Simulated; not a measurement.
## How far is this InSb2 from the hull?

Method: DFT PBE, scalar-relativistic, plane waves, PAW. Settings: cutoff 420 eV, Γ-centred meshes spaced at most about 0.3 Å⁻¹, and about 0.25 Å⁻¹ or finer for metals (2π included), Gaussian smearing. No spin polarisation.

Formation energies are uncorrected and refer to the elements' standard structures at the same level.

These are static total energies at zero pressure. These runs have no spin–orbit coupling, which can matter for Sb.

The competitors are the elements and 5 reference phases of this chemical system (from databases or known types: In2Sb, In3Sb, In5Sb3, InSb, InSb3), relaxed at the same level; other known phases may be missing.

The candidate was reached from: random cell.

```
CELL_PARAMETERS angstrom
3.18502 0.00000 0.00000
0.00000 3.18502 0.00000
0.00000 0.00000 8.67801
ATOMIC_POSITIONS crystal
In 0.50000 0.50000 0.50000
Sb 0.00000 0.00000 0.82732
Sb 0.00000 0.00000 0.17268
```

The lowest competing mixture at this composition:

```tsv
phase	space group	source	share of atoms	ΔE_f (eV/atom)
Sb	-	element	0.3333	-0.0015
InSb	F-43m (No. 216)	COD	0.6667	-0.128
```

The lowest database cell of Sb (-0.0015) lies slightly below the reference, hence the non-zero entry.

**Question.** What are the hull's energy here, the candidate's formation energy and its margin?

**Answer.** The hull lies at -0.086 eV/atom, the weighted sum of the last column. The candidate has 0.068 eV/atom, which is 154 meV/atom above it. The candidate matches no cell in the subsets of the Crystallography Open Database and the Materials Project at hand. It is metastable at best. Whether it is a true minimum wasn't tested by phonons. It holds Sb–Sb pairs (shortest 3.00 Å).
